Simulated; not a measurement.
**Is this Ti2H stable against decomposition?**

All numbers below come from DFT PBE, scalar-relativistic, plane waves, PAW. Settings: cutoff 420 eV, Γ-centred meshes spaced at most about 0.3 Å⁻¹, and about 0.25 Å⁻¹ or finer for metals (2π included), Gaussian smearing. No spin polarisation.

The zero of energy is the elements' standard structures at the same level (H₂ as a molecule); no fitted shifts are applied.

These are static total energies at zero pressure. With hydrogen, zero-point motion can shift formation energies by some tens of meV/atom.

The competitors are the elements and 7 reference phases of this chemical system (from databases or known types: Ti2H, Ti2H3, Ti4H3, Ti4H5, Ti4H7, TiH, TiH2), relaxed at the same level; other known phases may be missing.

The candidate was reached from: random cell.

```cif
data_structure
_symmetry_space_group_name_H-M 'Pmmm'
_symmetry_Int_Tables_number 47
_cell_length_a 2.6988
_cell_length_b 2.7532
_cell_length_c 5.4165
_cell_angle_alpha 90.000
_cell_angle_beta 90.000
_cell_angle_gamma 90.000
_cell_volume 40.25
loop_
_atom_site_label
_atom_site_type_symbol
_atom_site_symmetry_multiplicity
_atom_site_Wyckoff_symbol
_atom_site_fract_x
_atom_site_fract_y
_atom_site_fract_z
_atom_site_occupancy
Ti1 Ti 2 t 0.50000 0.50000 0.25313 1
H1 H 1 d 0.50000 0.00000 0.50000 1
```

The lowest competing mixture at this composition:

```csv
phase,space group,source,share of atoms,ΔE_f (eV/atom)
Ti,-,element,0.5000,-0.0055
TiH2,I4/mmm (No. 139),Materials Project,0.5000,-0.494
```

The lowest database cell of Ti (-0.0055) lies slightly below the reference, hence the non-zero entry.

**Question.** What are the hull's energy here, the candidate's formation energy and its margin?

**Answer.** The hull lies at -0.250 eV/atom, the weighted sum of the last column. The candidate has 0.352 eV/atom, which is 0.60 eV/atom above it. The candidate matches no cell in the subsets of the Crystallography Open Database and the Materials Project at hand. The margin is far too high for a likely synthesis.
